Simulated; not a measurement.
YF₃:
```
CELL_PARAMETERS angstrom
      6.37740     0.00000     0.00000
      0.00000     6.86396     0.00000
      0.00000     0.00000     4.37628
ATOMIC_POSITIONS crystal
  Y  0.63110 0.75000 0.93801
  Y  0.36890 0.25000 0.06199
  Y  0.86890 0.25000 0.43801
  Y  0.13110 0.75000 0.56199
  F  0.16528 0.43682 0.37963
  F  0.83472 0.56318 0.62037
  F  0.33472 0.56318 0.87963
  F  0.66528 0.43682 0.12037
  F  0.66528 0.06318 0.12037
  F  0.33472 0.93682 0.87963
  F  0.83472 0.93682 0.62037
  F  0.16528 0.06318 0.37963
  F  0.52259 0.25000 0.58816
  F  0.47741 0.75000 0.41184
  F  0.97741 0.75000 0.08816
  F  0.02259 0.25000 0.91184
```

This is the r²SCAN-relaxed structure. x, y and z are the axes in which the lattice vectors are written.

Problem. All from r²SCAN (plane waves, PAW), unless another level is named. Give the Debye temperature from the elastic constants.

Solution. 483 K.

Problem. Predict the elastic constants (relaxed ions, GPa).

Solution. C11 = 221, C22 = 240, C33 = 142, C12 = 98.0, C13 = 122, C23 = 60.8, C44 = 61.4, C55 = 68.5, C66 = 62.1.

Space group Pnma. The first step of the workflow began from a Materials Project structure, measured or hypothetical; the Crystallography Open Database files this formula in space group No. 62, but the cells were not matched. Its standing as an ambient phase is unchecked. The cell was relaxed with r²SCAN under the symmetry of its start; its stability against distortions is not shown here. The run is not spin-polarised.

Potentials: the earlier of the program's two PAW sets. The files were generated under PBE; for other functionals the program regenerates the frozen cores, and for LDA and PBEsol the local potential too.
